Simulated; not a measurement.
# ZnAuC6N6 and its competing phases

These are results of DFT PBE, scalar-relativistic, plane waves, PAW, not measurements. All cells share a 420 eV cutoff and Γ-centred k meshes spaced at most about 0.3 Å⁻¹ (about 0.25 or finer for metals, 2π included). Spin is collinear in cells that carry moments; the others ran without spin or lost their moments.

Energies over the elements count from the elements' standard structures at the same level (N₂ as a molecule), with no fitted energy shifts.

All energies are static (0 K, no zero-point motion). These runs have no spin–orbit coupling, which can matter for Au. The reference form of C is held partly by dispersion forces, which this level lacks. The magnetic state reached may not be the lowest.

The competitors are the elements and 11 reference phases of this chemical system (from databases or known types, among them C2N3, C3N4, CN, Zn3Au, Zn3N2, Zn8Au5, ZnAu, ZnAu3), relaxed at the same level; some compounds that the Crystallography Open Database lists (ZnAu2C4N4) aren't among them, so the margin is a lower bound.

The candidate was reached from: cyanide-bridged rock-salt net of two metals, 0 guest cations a cell.

```cif
data_structure
_symmetry_space_group_name_H-M 'P 1'
_symmetry_Int_Tables_number 1
_cell_length_a 7.7357
_cell_length_b 7.7357
_cell_length_c 7.7357
_cell_angle_alpha 60.000
_cell_angle_beta 60.000
_cell_angle_gamma 60.000
_cell_volume 327.33
loop_
_atom_site_label
_atom_site_type_symbol
_atom_site_fract_x
_atom_site_fract_y
_atom_site_fract_z
_atom_site_occupancy
Zn1 Zn 0.00000 0.00000 0.00000 1
C1 C 0.80002 0.19998 0.19998 1
C2 C 0.19998 0.80002 0.19998 1
C3 C 0.19998 0.19998 0.80002 1
C4 C 0.19998 0.80002 0.80002 1
C5 C 0.80002 0.19998 0.80002 1
C6 C 0.80002 0.80002 0.19998 1
Au1 Au 0.50000 0.50000 0.50000 1
N1 N 0.69321 0.30679 0.30679 1
N2 N 0.30679 0.69321 0.30679 1
N3 N 0.30679 0.30679 0.69321 1
N4 N 0.30679 0.69321 0.69321 1
N5 N 0.69321 0.30679 0.69321 1
N6 N 0.69321 0.69321 0.30679 1
```

The lowest competing mixture at this composition:

```tsv
phase	space group	source	share of atoms	ΔE_f (eV/atom)
C	-	element	0.4286	-0.0002
N₂ gas	-	element	0.4286	0.000
ZnAu	Pm-3m (No. 221)	Materials Project	0.1429	-0.214
```

The lowest database cell of C (-0.0002) lies slightly below the reference, hence the non-zero entry.

Question: What are the hull's energy here, the candidate's formation energy and its margin?

Answer: The hull lies at -0.031 eV/atom, the weighted sum of the last column. The candidate has 0.903 eV/atom, which is at least 0.93 eV/atom above it. The candidate matches no cell in the subsets of the Crystallography Open Database and the Materials Project at hand. Such a cell could exist only far from equilibrium. It carries parallel moments up to 0.5 μB.
